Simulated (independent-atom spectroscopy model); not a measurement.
## Electron backscattering and penetration of Ca₃GeN

Material: Ca₃GeN, density 3.19 g/cm³ (from a cell in the Crystallography Open Database). Monte Carlo simulation with 6000 electron tracks, free-atom Dirac elastic cross sections and the Joy-Luo stopping power; no straggling, secondaries or channelling.

Beam tilt 70° from the normal.

```csv
beam (keV),backscatter coefficient,mean exit energy / beam energy,depth holding 99 % of tracks (nm),median deposition depth (nm),radius holding 90 % of exits (nm)
2,0.52,0.75,56,12,39
15,0.56,0.80,1400,360,950
20,0.56,0.80,2300,600,1500
```

Run: 1.0 s of CPU time on 1 thread of Intel(R) Xeon(R) Processor @ 2.60GHz (shared host), peak memory 0.87 GiB.
